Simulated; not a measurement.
Q: Name crystals whose computed values (the unnamed program at the r²SCAN level (PAW)) fall in these windows: G_Hill (GPa) 4.3 to 5.4; HSE06 gap (eV) 2.3 to 2.9.

A: 

```csv
crystal,G_Hill (GPa),HSE06 gap (eV)
"AgI, zinc blende",5.0,2.50
"AgI, wurtzite",4.9,2.53
```
Others may fit too.

All cells were relaxed under the symmetry of their starts (and spin orders); stability against distortions was not tested throughout. Rows with no word on spin ran without spin polarisation. Scalar-relativistic: spin–orbit coupling is off unless named, which matters more the heavier the elements.

Potentials: the later of the program's two PAW sets.
